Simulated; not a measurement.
## RbGdSe2: one input, then a changed one

The structure is an experimental refinement, used without relaxation.

First run: DFT, PBE, all-electron PAW with datasets made for the crystal, scalar-relativistic.

Command: `dft run input.yaml --threads 1 --pin off --max-ram 6144MiB --backend cpu --events-out ev --progress --plain --runs-dir out` The run took 2 min on 1 thread of Intel(R) Xeon(R) 6975P-C (Granite Rapids), on a shared host, peak memory 1.9 GiB.

```yaml
crystal:
  lattice:
    - [2.1236500655, 1.226089937, 7.89633]
    - [-2.1236500655, 1.226089937, 7.89633]
    - [0.0, -2.452179874, 7.89633]
  atoms:
    - { symbol: Rb, position: [0.0, 0.0, 0.0] }
    - { symbol: Gd, position: [0.5, 0.5, 0.5], spin: 7.0 }
    - { symbol: Se, position: [0.23314, 0.23314, 0.23314] }
    - { symbol: Se, position: [0.76686, 0.76686, 0.76686] }
magnetization:
  spin_polarized: true
kpoints:
  mp_grid: { grid: [10, 10, 10] }
  band_path:
    path:
      - [0.0, 0.0, 0.0]
      - [0.5, 0.5, 0.5]
      - [0.817260116, 0.182739884, 0.5]
      - [0.5, -0.182739884, 0.182739884]
      - [0.5, 0.0, 0.0]
      - [0.0, 0.0, 0.0]
      - [0.341369942, -0.341369942, 0.0]
      - [0.658630058, 0.0, 0.341369942]
      - [0.5, 0.0, 0.5]
    npoints: 8
scf:
  occupations: { method: fermi_dirac, width: 0.03 }
hamiltonian:
  xc: pbe
  pseudopotentials: { kind: all_electron, datasets: crystal }
output:
  forces: true
  stress: true
  eigenvalues: true
  efg: { contact_densities: true }
```

Result: converged; pressure 1.18 GPa; largest force 0.023 eV/Å; moment 7.00 μB; 11 SCF iterations.

Semilocal functionals without a Hubbard term describe localised f shells poorly; where the shell is localised, the real material differs.

Spin–orbit coupling is left out, though it moves levels of the heavy atoms by tenths of an eV or more.

A second run of a changed input logged this at its end:

```
Error: YAML parse error: error: line 39 column 3: unknown field `ENCUT`, expected one of ecutwfc, ecutrho_ratio, smooth_cutoff_half_width, xc_grid, low_memory, fft_grid_basis, precision, gaussian, splines
  --> <input>:39:3
   |
37 |   efg: { contact_densities: true }
38 | basis:
39 |   ENCUT: 0.3
   |   ^ unknown field `ENCUT`, expected one of ecutwfc, ecutrho_ratio, smooth_cutoff_half_width, xc_grid, low_memory, fft_grid_basis, precision, gaussian, splines
```

Question: What was wrong with the input?

Answer: A keyword of another program, by this change (others could give a like log):
```diff
@@ -27,4 +27,5 @@
 scf:
   occupations: { method: fermi_dirac, width: 0.03 }
+  max_iter: 100
 hamiltonian:
   xc: pbe
@@ -35,3 +36,5 @@
   eigenvalues: true
   efg: { contact_densities: true }
+basis:
+  ENCUT: 0.3
```
